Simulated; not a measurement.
Alloying SnO with Pb

The calculation used DFT PBEsol, scalar-relativistic, plane waves, PAW. Run with 420 eV cutoff, 8×8×4 k-mesh, Gaussian smearing of 0.10 eV, no spin polarisation.

Starting point, cell and atoms relaxed:

```yaml
crystal:
  lattice:
    - [5.38205, 0.00000, 0.00000]
    - [0.00000, -5.38205, 0.00000]
    - [0.00000, 0.00000, -9.50277]
  atoms:
    - { symbol: Sn, position: [0.50000, 0.25000, 0.12877] }
    - { symbol: Sn, position: [0.00000, 0.75000, 0.12877] }
    - { symbol: Sn, position: [0.50000, 0.75000, 0.87123] }
    - { symbol: Sn, position: [0.00000, 0.25000, 0.87123] }
    - { symbol: Sn, position: [0.50000, 0.25000, 0.62877] }
    - { symbol: Sn, position: [0.00000, 0.75000, 0.62877] }
    - { symbol: Sn, position: [0.50000, 0.75000, 0.37123] }
    - { symbol: Sn, position: [0.00000, 0.25000, 0.37123] }
    - { symbol: O, position: [0.25000, 0.00000, 0.75000] }
    - { symbol: O, position: [0.75000, 0.50000, 0.75000] }
    - { symbol: O, position: [0.75000, 0.00000, 0.25000] }
    - { symbol: O, position: [0.25000, 0.50000, 0.25000] }
    - { symbol: O, position: [0.25000, 0.00000, 0.25000] }
    - { symbol: O, position: [0.75000, 0.50000, 0.25000] }
    - { symbol: O, position: [0.75000, 0.00000, 0.75000] }
    - { symbol: O, position: [0.25000, 0.50000, 0.75000] }
```

Pb takes some of the 8 Sn sites (atoms counted from 1 in the order above); cell and atoms are relaxed within the symmetry of each ordered start. The mixing energy is per mixed site over the two end members in this structure and cell, which needn't be the stable phases, so a gain doesn't show that the mixture is stable. These are small ordered cells, not random alloys. Gaps are Kohn–Sham gaps, read on the k-mesh where the zone wasn't searched.

Spin-orbit coupling is left out, which matters for the bands and energies of heavy elements.

End members: SnO at 17.20 Å³/atom and PbO at 20.16 Å³/atom.

Task: Do Sn and Pb mix with a gain or a cost in energy here?

Result: With a gain in all cells computed: -19.5 meV/site at x = 0.250 (sites 1 5), -12.3 meV/site at x = 0.500 (sites 3 4 6 8), -20.3 meV/site at x = 0.750 (sites 2 3 4 5 7 8).

Task: How well does Vegard's rule hold for the volume?

Result: The excess over the straight line is -0.06 % at x = 0.250, -0.03 % at x = 0.500, -0.23 % at x = 0.750.

Cost: 5 runs of about 120 core-minutes in all, on Arm Neoverse N1 (shared hosts).